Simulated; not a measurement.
A starting guess for SiW:

```xyz
2
Lattice="3.0921 0.0000 0.0000 0.0000 3.0921 0.0000 0.0000 0.0000 3.0921" Properties=species:S:1:pos:R:3 pbc="T T T"
W      0.0000     0.0000     0.0000
Si     1.5461     1.5461     1.5461
```

Problem. What pressure does PBE (plane waves, PAW) find here?

Solution. -7.6 GPa.

Problem. Cell and atoms are relaxed under the start's symmetry. What changes?

Solution. The volume shrinks by 3.4 % and the energy changes by -12 meV/atom; space group Pm-3m. Structure at the end of this first relaxation, on a coarse k-mesh:
```xyz
2
Lattice="3.0564 0.0000 0.0000 0.0000 3.0564 0.0000 0.0000 0.0000 3.0564" Properties=species:S:1:pos:R:3 pbc="T T T"
W      0.0000     0.0000     0.0000
Si     1.5282     1.5282     1.5282
```

A made-up cell: these elements were put on the sites of a structure type; neither database checked (COD, Materials Project) lists it. Whether it is the stable phase at ambient conditions was not checked. The cell was relaxed with PBE under the symmetry of its start; whether a distortion lowers the energy is not shown. No spin polarisation was allowed. Scalar-relativistic: spin–orbit coupling is off unless named, which matters more the heavier the elements.

Potentials: the earlier of the program's two PAW sets.
